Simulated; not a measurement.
TiO2:
Space group P3₁21 (No. 152); a = 5.5532 Å, b = 5.5532 Å, c = 6.0498 Å, α = 90.00°, β = 90.00°, γ = 120.00°

| atom | site | symmetry | x | y | z |
|---|---|---|---|---|---|
| Ti | 3a | .2. | 0.5348 | 0.5348 | 0.0000 |
| O | 6c | 1 | 0.4185 | 0.2734 | 0.2151 |

This is the r²SCAN-relaxed structure.

Q: All from r²SCAN (plane waves, PAW), unless another level is named. Estimate the static dielectric constant ε0 (ions relaxed, cell fixed).

A: 7.78 (xx = yy), 8.45 (zz).

Q: Give the Bader charges.

A: Ti +2.30, O -1.15 e.

Q: Predict the electronic dielectric constant ε∞ (DFPT).

A: 3.49 (xx = yy), 3.61 (zz).

Q: And the Born charges (a third of the trace)?

A: Ti +4.89, O -2.44 e.

Space group P3_121. The workflow started from a Materials Project entry (that database holds measured and hypothetical structures alike); the Crystallography Open Database files this formula in space group No. 152, but the cells were not matched. It is not the phase usual at ambient conditions (space group No. 61, 136, 141). Symmetry was held in the r²SCAN relaxation. At this level the phase is dynamically unstable (imaginary phonons). The run is not spin-polarised.

Potentials: the earlier of the program's two PAW sets. The files were generated under PBE; for other functionals the program regenerates the frozen cores, and for LDA and PBEsol the local potential too.
